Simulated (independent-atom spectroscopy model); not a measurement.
Model calculation of the specular X-ray reflectivity by Parratt recursion with Névot-Croce roughness and Henke factors; no beam divergence or background; θ is the grazing angle of incidence, not 2θ. Photon energy 8047.8 eV (λ = 1.5406 Å).

Question: A film of V lies on GaN (density 6.15 g/cm³, roughness 0.29 nm). What thickness, density and surface roughness give this curve?

```tsv
θ (°)	log₁₀ R
0.07	-0.02
0.09	-0.02
0.11	-0.03
0.13	-0.04
0.15	-0.04
0.17	-0.05
0.19	-0.06
0.21	-0.07
0.23	-0.09
0.25	-0.10
0.27	-0.13
0.29	-0.17
0.31	-0.28
0.33	-0.50
0.35	-0.84
0.37	-0.94
0.39	-1.11
0.41	-1.36
0.43	-1.41
0.45	-1.46
0.47	-1.64
0.49	-1.81
0.51	-1.81
0.53	-1.83
0.55	-1.97
0.57	-2.14
0.59	-2.17
0.61	-2.14
0.63	-2.20
0.65	-2.36
0.67	-2.48
0.69	-2.46
0.71	-2.43
0.73	-2.51
0.75	-2.66
0.77	-2.75
0.79	-2.71
0.81	-2.69
0.83	-2.76
0.85	-2.91
```

Answer: The curve was made with thickness 40.6 nm, density 5.33 g/cm³ and roughness 0.18 nm. In a fit the fringe spacing fixes the thickness, the fringe contrast the density (the film is lighter than the substrate, whose critical angle can dominate), and the decay at high angle the roughness.
